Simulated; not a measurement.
GdN:
```
GdN
1.0
    0.00000     2.49192     2.49192
    2.49192     0.00000     2.49192
    2.49192     2.49192     0.00000
Gd N
1 1
Direct
  0.00000   0.00000   0.00000
  0.50000   0.50000   0.50000
```
The run started spin-polarised and ended ferromagnetic.

Relaxed with PBE. Special points in fractions of this cell's reciprocal vectors: Γ (0.000, 0.000, 0.000); X (0.500, 0.000, 0.500); U (0.625, 0.250, 0.625); K (0.375, 0.375, 0.750); L (0.500, 0.500, 0.500); W (0.500, 0.250, 0.750).

**Question.** List the band energies nearest the Fermi level at these points for DFT-PBE with PAW potentials.

**Answer.** In eV from the Fermi level; about four levels below and three above (degenerate sets whole), none deeper than 8.9 eV; … stands for higher levels left out; points with the same levels are listed once.

```
k                            below                above
---  -----------------------------  -------------------
Γ ↑        -3.41 -3.16 -3.16 -3.16       0.19 0.19 0.19
X ↑        -1.53 -0.56 -0.26 -0.26          6.41 6.46 …
U ↑  -3.21 -3.21 -2.30 -1.69 -1.38       1.91 5.70 6.57
L ↑        -3.16 -3.16 -2.67 -2.67       5.00 5.77 5.77
W ↑        -3.17 -2.12 -1.68 -1.68       3.46 3.46 6.70
Γ ↓              -0.96 -0.96 -0.96  1.59 2.13 2.13 2.13
X ↓              -1.19 -0.90 -0.90       0.17 1.87 1.93
U ↓              -2.31 -1.64 -1.37       1.40 1.86 1.88
L ↓              -4.16 -2.55 -2.55       1.73 1.82 1.82
W ↓              -2.53 -1.41 -1.41  1.69 1.69 1.94 1.94
```

Space group Fm-3m (rock salt). The PBE relaxation kept the symmetry of its start. Magnetic state: ferromagnetic, chosen from 3 collinear starts compared on coarse meshes (ties went to the first, and starts can fall back to one state), not a proven ground state. Caveat: open 4f shells can settle in a state that is not the lowest. No Hubbard U is applied. A small band overlap can be real or an error of a semilocal functional. Spin–orbit coupling is left out wherever it is not named.

Potentials: the later of the program's two PAW sets.
